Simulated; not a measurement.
Mg₂H₆Os:
```
CELL_PARAMETERS angstrom
      0.00000     3.30922     3.30922
      3.30922     0.00000     3.30922
      3.30922     3.30922     0.00000
ATOMIC_POSITIONS crystal
  Mg 0.75000 0.75000 0.75000
  Mg 0.25000 0.25000 0.25000
  H  0.74436 0.74436 0.25564
  H  0.25564 0.25564 0.74436
  H  0.25564 0.74436 0.74436
  H  0.74436 0.25564 0.25564
  H  0.74436 0.25564 0.74436
  H  0.25564 0.74436 0.25564
  Os 0.00000 0.00000 0.00000
```

Tensor components refer to the Cartesian frame of this cell.

Task: Give the high-frequency dielectric tensor and the Born effective charge tensors of the independent atoms from DFPT, the unnamed program at the PBEsol level (PAW).

Result: 
ε∞:
```
5.26  0.00  0.00
0.00  5.26  0.00
0.00  0.00  5.26
```
Z* of atom 1 (Mg), rows: field, columns: displacement, in e:
```
2.14  0.00  0.00
0.00  2.14  0.00
0.00  0.00  2.14
```
Z* of atom 3 (H), rows: field, columns: displacement, in e:
```
 0.23   0.00   0.00
 0.00   0.23   0.00
 0.00   0.00  -0.70
```
Z* of atom 9 (Os), rows: field, columns: displacement, in e:
```
-3.82   0.00   0.00
 0.00  -3.82   0.00
 0.00   0.00  -3.82
```

Space group Fm-3m. The first step of the workflow began from a Materials Project structure, measured or hypothetical; the Crystallography Open Database copy checked does not list it. Its standing as an ambient phase is unchecked. Symmetry was held in the PBEsol relaxation; whether a distortion lowers the energy is not shown. The run is not spin-polarised. Spin–orbit coupling is left out wherever it is not named.

Potentials: the later of the program's two PAW sets.
